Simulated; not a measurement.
An input:

Input:
```yaml
crystal:
  lattice:
    - [3.0030381388, 5.2011564966, 0.0]
    - [-3.0030381388, 5.2011564966, 0.0]
    - [-1.9078848142, 0.0, 5.9352625951]
  atoms:
    - { symbol: Rh, position: [0.833346171, 0.833346171, 0.0] }
    - { symbol: Rh, position: [0.166653829, 0.166653829, 0.0] }
    - { symbol: Cl, position: [0.5700857356, 0.0783926439, 0.2209559693] }
    - { symbol: Cl, position: [0.4299142644, 0.9216073561, 0.7790440307] }
    - { symbol: Cl, position: [0.0783926439, 0.5700857356, 0.7790440307] }
    - { symbol: Cl, position: [0.9216073561, 0.4299142644, 0.2209559693] }
    - { symbol: Cl, position: [0.7815874477, 0.2184125523, 0.778290514] }
    - { symbol: Cl, position: [0.2184125523, 0.7815874477, 0.221709486] }
kpoints:
  mp_grid: { grid: [6, 6, 5] }
hamiltonian:
  xc: r2scan
  pseudopotentials: { kind: paw }
scf:
  occupations: { method: gaussian, width: 0.01 }
relax:
  f_tol: 0.01
  max_steps: 60
  cell: { stress_tol: 0.008 }
output: { eigenvalues: true }
```

Task: How many symmetry operations and irreducible k-points will the run report?

Result: 4 operations, 55 of 180 k-points.

Task: With a cutoff of 500 eV, how many plane waves at Γ?

Result: 4685.

It took around 6 core-minutes (rough) on shared server cores.

Space group C2/m. The first step of the workflow began from a Materials Project structure, measured or hypothetical; the Crystallography Open Database files this formula in space group No. 12, but the cells were not matched. Whether it is the stable phase at ambient conditions was not checked. The cell was relaxed with r²SCAN under the symmetry of its start; its stability against distortions is not shown here. The run is not spin-polarised. A crystal of weakly bound layers computed without a dispersion correction: the cell and the soft elastic constants depend strongly on that.

Potentials: the later of the program's two PAW sets.

The program is a plane-wave DFT code.
